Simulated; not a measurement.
A distorted cell of SrTiO₃ (cubic perovskite):

```yaml
crystal:
  lattice:
    - [7.87283, 0.00000, 0.00000]
    - [3.93641, 3.93641, 0.00000]
    - [3.93641, 0.00000, 3.93641]
  atoms:
    - { symbol: Sr, position: [0.00000, 0.00000, 0.00000] }
    - { symbol: Sr, position: [0.50000, 0.00000, 0.00000] }
    - { symbol: Ti, position: [0.75000, 0.50000, 0.50000] }
    - { symbol: Ti, position: [0.25000, 0.50000, 0.50000] }
    - { symbol: O, position: [0.50000, 0.50000, 0.50000] }
    - { symbol: O, position: [0.00000, 0.50000, 0.50000] }
    - { symbol: O, position: [0.99418, 0.51164, 0.00000] }
    - { symbol: O, position: [0.50582, 0.48836, 0.00000] }
    - { symbol: O, position: [0.00582, 0.00000, 0.48836] }
    - { symbol: O, position: [0.49418, 0.00000, 0.51164] }
```

The numbers are results of PBE (plane waves to 420 eV, PAW, scalar-relativistic), not measurements. k mesh 8×8×8 (Γ-centred), Fermi-Dirac smearing 0.05 eV. Stress and pressure are positive under compression. SrTiO3 is run without spin polarisation. SrTiO3 was relaxed with its symmetry unable to fall.

Question: What forces act on the atoms (eV/Å, Cartesian)?

Answer: 
```json
[
 {"atom": "Sr1", "Fx": "0.000", "Fy": "0.000", "Fz": "0.000"},
 {"atom": "Sr2", "Fx": "0.000", "Fy": "0.000", "Fz": "0.000"},
 {"atom": "Ti3", "Fx": "0.000", "Fy": "0.000", "Fz": "0.000"},
 {"atom": "Ti4", "Fx": "0.000", "Fy": "0.000", "Fz": "0.000"},
 {"atom": "O5", "Fx": "0.000", "Fy": "0.000", "Fz": "0.000"},
 {"atom": "O6", "Fx": "0.000", "Fy": "0.000", "Fz": "0.000"},
 {"atom": "O7", "Fx": "0.000", "Fy": "0.013", "Fz": "0.000"},
 {"atom": "O8", "Fx": "0.000", "Fy": "-0.013", "Fz": "0.000"},
 {"atom": "O9", "Fx": "0.000", "Fy": "0.000", "Fz": "-0.013"},
 {"atom": "O10", "Fx": "0.000", "Fy": "0.000", "Fz": "0.013"}
]
```

(For displaced atoms, the force is minus the slope of the energy, and its curvature is a force constant, which sets phonon frequencies.)
